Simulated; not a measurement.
Question: Each is relaxed and computed with plane-wave PAW r²SCAN. Which is the only one with a gap?
(A) Sc3RuC4, C2/m (Pearson symbol mS32)
(B) Ba3Cd2As4, C2/m (Pearson symbol mS18)
(C) Nd2ScSi2, P4/mbm (Nd on 4h, Sc on 2a, Si on 4g)
(D) KScS2O8, C2/m (Pearson symbol mS24)

Answer: D, KScS2O8, C2/m (Pearson symbol mS24). KScS2O8: gap 4.99 eV; Sc3RuC4: metal; Nd2ScSi2: metal; Ba3Cd2As4: metal. The 4f shell is in the valence, and the state reached may lie above the lowest one. Spin orders computed, not proven ground states: Nd2ScSi2, P4/mbm (Nd on 4h, Sc on 2a, Si on 4g) ferromagnetic. Standing as an ambient phase not checked: KScS2O8, C2/m (Pearson symbol mS24); Sc3RuC4, C2/m (Pearson symbol mS32); Nd2ScSi2, P4/mbm (Nd on 4h, Sc on 2a, Si on 4g); Ba3Cd2As4, C2/m (Pearson symbol mS18). Perhaps ordered models of mixed-site phases: Sc3RuC4, C2/m (Pearson symbol mS32). All cells were relaxed under the symmetry of their starts (and spin orders); stability against distortions was not tested throughout. Rows with no word on spin ran without spin polarisation. No Hubbard U is applied. Scalar-relativistic: spin–orbit coupling is off unless named, which matters more the heavier the elements.

Potentials: the later of the program's two PAW sets.
